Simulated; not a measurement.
Input:

BP:
```cif
data_B2P2
_chemical_formula_sum 'B2 P2'
_space_group_name_H-M_alt 'P 1'
_space_group_IT_number 1
_cell_length_a 3.19089
_cell_length_b 3.19089
_cell_length_c 5.29561
_cell_angle_alpha 90.000
_cell_angle_beta 90.000
_cell_angle_gamma 120.000
loop_
_space_group_symop_operation_xyz
  'x, y, z'
loop_
_atom_site_label
_atom_site_type_symbol
_atom_site_fract_x
_atom_site_fract_y
_atom_site_fract_z
_atom_site_occupancy
B1 B 0.66667 0.33333 0.50042 1
B2 B 0.33333 0.66667 0.00042 1
P1 P 0.66667 0.33333 0.87458 1
P2 P 0.33333 0.66667 0.37458 1
```

This is the r²SCAN-relaxed structure.

Q: All from DFT-r²SCAN with PAW potentials, unless another level is named. Estimate the Bader charges.

A: B +0.63, P -0.63 e.

Space group P6_3mc (wurtzite). The first step of the workflow began from a Materials Project structure, measured or hypothetical; the Crystallography Open Database copy checked does not list it. It is not the phase usual at ambient conditions (space group No. 216). Symmetry was held in the r²SCAN relaxation; its stability against distortions is not shown here.

Potentials: the later of the program's two PAW sets.
